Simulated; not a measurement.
A starting guess for MgTi$_{3}$N:

```xyz
5
Lattice="4.0673 0.0000 0.0000 0.0000 4.0673 0.0000 0.0000 0.0000 4.0673" Properties=species:S:1:pos:R:3 pbc="T T T"
Mg     0.0000     0.0000     0.0000
Ti     0.0000     2.0337     2.0337
Ti     2.0337     0.0000     2.0337
Ti     2.0337     2.0337     0.0000
N      2.0337     2.0337     2.0337
```

Spin-polarised; directions of the starting spins, atom by atom: 0 ↑ ↑ ↑ 0.

What pressure does plane-wave PAW PBE find here?

15.3 GPa.

Cell and atoms are relaxed under the start's symmetry. What changes?

The volume grows by 9.5 % and the energy changes by -57 meV/atom; space group Pm-3m. Structure at the end of this first relaxation, on a coarse k-mesh:
```xyz
5
Lattice="4.1923 0.0000 0.0000 0.0000 4.1923 0.0000 0.0000 0.0000 4.1923" Properties=species:S:1:pos:R:3 pbc="T T T"
Mg     0.0000     0.0000     0.0000
Ti     0.0000     2.0961     2.0961
Ti     2.0961     0.0000     2.0961
Ti     2.0961     2.0961     0.0000
N      2.0961     2.0961     2.0961
```

The start of the workflow was typed in or built on a structure type; neither database checked (COD, Materials Project) lists it. Whether it is the stable phase at ambient conditions was not checked. The cell was relaxed with PBE under the symmetry of its start; whether a distortion lowers the energy is not shown. The workflow began spin-polarised and lost its moments.

Potentials: the earlier of the program's two PAW sets.
